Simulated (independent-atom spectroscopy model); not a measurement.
# X-ray reflectivity of CuO / CeO₂ / Nb / SrTiO₃

Simulated: specular X-ray reflectivity by Parratt recursion with Névot-Croce roughness and Henke factors; no beam divergence or background; θ is the grazing angle of incidence, not 2θ. Photon energy 8047.8 eV; layers from the top.

```
 layer  density (g/cm³)  thickness (nm)  roughness of its top (nm)
   CuO             5.41            4.55                       0.43
  CeO₂             6.32            10.6                        0.2
    Nb             7.29            2.87                       0.81
SrTiO₃             5.12       substrate                       0.12
```

(θ (°), log₁₀ R): (0.100, -0.01), (0.150, -0.02), (0.200, -0.03), (0.250, -0.05), (0.300, -0.12), (0.350, -0.46), (0.400, -1.17), (0.450, -1.38), (0.500, -1.57), (0.550, -2.20), (0.600, -2.82), (0.650, -2.34), (0.700, -2.35), (0.750, -2.83), (0.800, -3.82), (0.850, -2.96), (0.900, -2.72), (0.950, -2.86), (1.000, -3.37), (1.050, -3.75), (1.100, -3.29), (1.150, -3.15), (1.200, -3.32), (1.250, -3.80), (1.300, -4.19), (1.350, -3.84), (1.400, -3.76), (1.450, -4.01), (1.500, -4.76), (1.550, -4.82), (1.600, -4.33), (1.650, -4.35), (1.700, -4.85), (1.750, -5.52), (1.800, -4.64), (1.850, -4.40), (1.900, -4.53), (1.950, -5.06), (2.000, -5.33), (2.050, -4.74), (2.100, -4.56), (2.150, -4.70), (2.200, -5.24), (2.250, -6.11), (2.300, -5.24), (2.350, -5.01), (2.400, -5.16), (2.450, -5.77), (2.500, -6.51), (2.550, -5.65), (2.600, -5.51), (2.650, -5.84), (2.700, -6.71), (2.750, -5.88), (2.800, -5.51), (2.850, -5.53), (2.900, -5.96), (2.950, -8.65), (3.000, -6.08), (3.050, -5.65)

The reflectivity stays below one half from 0.35° on. Away from its ends the grid shows 11 minima deeper than 0.02 in log₁₀ R, and log₁₀ R is -5.7 at 3.05°.
